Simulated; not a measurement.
**K₃BrCl₂: zone-centre modes**

Computed with DFT PBE, scalar-relativistic, plane waves, PAW. The runs took a 420 eV cutoff, a Γ-centred 6×6×2 mesh and Gaussian smearing (0.05 eV). No spin polarisation.

The undisturbed cell (relaxed at this level; it needn't be the usual structure):

```
CELL_PARAMETERS angstrom
4.58595 0.00000 0.00000
-2.29297 3.97155 0.00000
0.00000 0.00000 11.25130
ATOMIC_POSITIONS crystal
K 0.00000 0.00000 0.50000
K 0.33333 0.66667 0.17725
K 0.66667 0.33333 0.82275
Br 0.00000 0.00000 0.00000
Cl 0.33333 0.66667 0.66128
Cl 0.66667 0.33333 0.33872
```

Harmonic modes by finite displacements of 0.02 Å, without the LO–TO term.

Question: At this geometry, is the structure stable against these modes?

Answer: Yes: no mode is imaginary beyond 10 cm⁻¹, and only the three translations lie near zero.

Question: List the wavenumbers in cm⁻¹.

Answer: 0, 0, 0, 59, 59, 69, 69, 84, 98, 98, 101, 110, 110, 118, 119, 119, 156, 169.

Cost: 1 run of about 0.89 core-minutes, on Arm Neoverse V2 (shared hosts).